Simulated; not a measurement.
CdCO₃:
Space group R-3c, hexagonal axes (No. 167); a = b = 4.998 Å, c = 16.638 Å, α = β = 90.00°, γ = 120.00°

```tsv
atom	site	symmetry	x	y	z
Cd	6b	-3.	0.0000	0.0000	0.0000
C	6a	32	0.0000	0.0000	0.2500
O	18e	.2	0.2592	0.2592	0.7500
```
(The calculation used a cell of 10 atoms; values per cell refer to that cell.)

Relaxed at zero pressure with plane-wave PAW PBE.

The volume is raised by 6 % and shape and atoms relax at that volume. What pressure results, and how do the axes share the change?

-4.3 GPa; a 1.1 %, b 1.1 %, c 3.7 %; the energy rises by 10 meV/atom.

The gap sampled on the k-mesh is 2.67 eV before. And after?

2.32 eV.

Give the new structure.


Space group R-3c, hexagonal axes (No. 167); a = b = 5.053 Å, c = 17.254 Å, α = β = 90.00°, γ = 120.00°

```
atom  site  symmetry       x       y       z
----  ----  --------  ------  ------  ------
Cd      6b       -3.  0.0000  0.0000  0.0000
C       6a        32  0.0000  0.0000  0.2500
O      18e        .2  0.2573  0.2573  0.7500
```

The phase is kept; no other phase was compared at this pressure.

The workflow started from an entry of the Crystallography Open Database (COD). Its standing as an ambient phase is unchecked. Symmetry was held in the PBE relaxation; its stability against distortions is not shown here. Spin–orbit coupling is left out wherever it is not named.

Potentials: the later of the program's two PAW sets.
